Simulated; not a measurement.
CaGaSi:
```yaml
crystal:
  lattice:
    - [4.14977, 0.00000, 0.00000]
    - [-2.07489, 3.59381, 0.00000]
    - [0.00000, 0.00000, 4.36403]
  atoms:
    - { symbol: Ca, position: [0.66667, 0.33333, 0.00000] }
    - { symbol: Ga, position: [0.00000, 0.00000, 0.50000] }
    - { symbol: Si, position: [0.33333, 0.66667, 0.50000] }
```

Relaxed with PBE. Special points in fractions of this cell's reciprocal vectors: Γ (0.000, 0.000, 0.000); M (0.500, 0.000, 0.000); K (0.333, 0.333, 0.000); A (0.000, 0.000, 0.500); L (0.500, 0.000, 0.500); H (0.333, 0.333, 0.500).

**Question.** List the band energies nearest the Fermi level at these points for plane-wave PAW PBE.

**Answer.** In eV from the Fermi level; about four levels below and three above (degenerate sets whole), none deeper than 8.9 eV; points with the same levels are listed once.

```json
[
 {"k": "Γ", "below": "-1.90 -1.47 -1.47", "above": "0.09 0.15 2.45 2.45"},
 {"k": "M", "below": "-7.24 -2.63 -1.22 -0.77", "above": "1.68 2.92 2.93"},
 {"k": "K", "below": "-8.02 -7.32 -4.83 -0.62", "above": "0.11 2.34 2.44"},
 {"k": "A", "below": "-4.77 -0.92 -0.92", "above": "0.79 1.05 1.05"},
 {"k": "L", "below": "-6.67 -2.85 -2.44 -1.57", "above": "0.62 3.57 4.38"},
 {"k": "H", "below": "-7.17 -4.14 -2.08 -1.44", "above": "2.23 3.69 3.81"}
]
```

Space group P-6m2. The workflow started from a Materials Project entry (that database holds measured and hypothetical structures alike); the Crystallography Open Database copy checked does not list it. With Ga and Si taken as one species the cell has the higher symmetry P6/mmm, so it may be an ordered model of a mixed-site phase. Its standing as an ambient phase is unchecked. The PBE relaxation kept the symmetry of its start; its stability against distortions is not shown here. Spin–orbit coupling is left out wherever it is not named.

Potentials: the later of the program's two PAW sets.
